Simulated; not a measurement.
Li3Bi in space group Fm-3m (No. 225; Li on 8c, Li on 4b, Bi on 4a), plane-wave PAW PBE, all energies at zero smearing, with the estimated change up to a 700 eV cutoff added, with one set of potentials and settings (totals compare only within such a set). Cell of 4 atoms (3 Li, 1 Bi): -13012.794 eV.

```
element             reference phase  E (eV/atom)
-------  --------------------------  -----------
Li       Fm-3m, 1 atoms in the cell    -204.6902
Bi        R-3m, 2 atoms in the cell  -12396.5536
```

Formation energy per atom, worked out: (-13012.794 − 3×(-204.6902) − 1×(-12396.5536))/4 = -0.542 eV/atom (-52 kJ per mol of atoms), at 0 K, without zero-point energy or fitted corrections.

The first step of the workflow began from a Materials Project structure, measured or hypothetical; the Crystallography Open Database copy checked does not list it. With Li and Bi taken as one species the cell has the higher symmetry Im-3m, so it may be an ordered model of a mixed-site phase. Whether it is the stable phase at ambient conditions was not checked. Symmetry was held in the PBE relaxation; its stability against distortions is not shown here. The references are the lowest solids computed at this level, not always the standard phases. Scalar-relativistic: spin–orbit coupling is off unless named, which matters more the heavier the elements.

Potentials: the later of the program's two PAW sets.
